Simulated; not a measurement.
CdS:
```cif
data_Cd4S4
_chemical_formula_sum 'S4 Cd4'
_space_group_name_H-M_alt 'Fm-3m'
_space_group_IT_number 225
_space_group_name_Hall '-F 4 2 3'
_cell_length_a 5.45347
_cell_length_b 5.45347
_cell_length_c 5.45347
_cell_angle_alpha 90.000
_cell_angle_beta 90.000
_cell_angle_gamma 90.000
loop_
_atom_site_label
_atom_site_type_symbol
_atom_site_symmetry_multiplicity
_atom_site_Wyckoff_symbol
_atom_site_fract_x
_atom_site_fract_y
_atom_site_fract_z
_atom_site_occupancy
S1 S 4 a 0.00000 0.00000 0.00000 1
Cd1 Cd 4 b 0.50000 0.50000 0.50000 1
```
(The calculation used a cell of 2 atoms; values per cell refer to that cell.)

Relaxed with plane-wave PAW r²SCAN. Indices refer to the conventional cell of Fm-3m, a = b = c = 5.453 Å, α = β = γ = 90.00°.

Task: Simulate the powder diffraction pattern (Cu Kα, λ = 1.54184 Å; lines above 1 %) up to 2θ = 90°.

Result: Simulated powder pattern, Cu Kα, λ = 1.54184 Å (kinematic, ideal powder, no thermal factors, no anomalous dispersion; the 30 strongest lines at most, above 1 %, up to 2θ = 90°):

```csv
2θ (°),d (Å),I/Imax (%),hkl
28.35,3.149,58,(111)
32.85,2.727,100,(200)
47.14,1.928,69,(220)
55.92,1.644,27,(311)
58.64,1.574,23,(222)
68.87,1.363,11,(400)
76.08,1.251,10,(331)
78.42,1.219,29,(420)
87.66,1.113,23,(422)
```

This is a known high-pressure phase of the composition, computed here at zero pressure and temperature. The cell was relaxed with r²SCAN under the symmetry of its start; whether a distortion lowers the energy is not shown.

Potentials: the later of the program's two PAW sets.
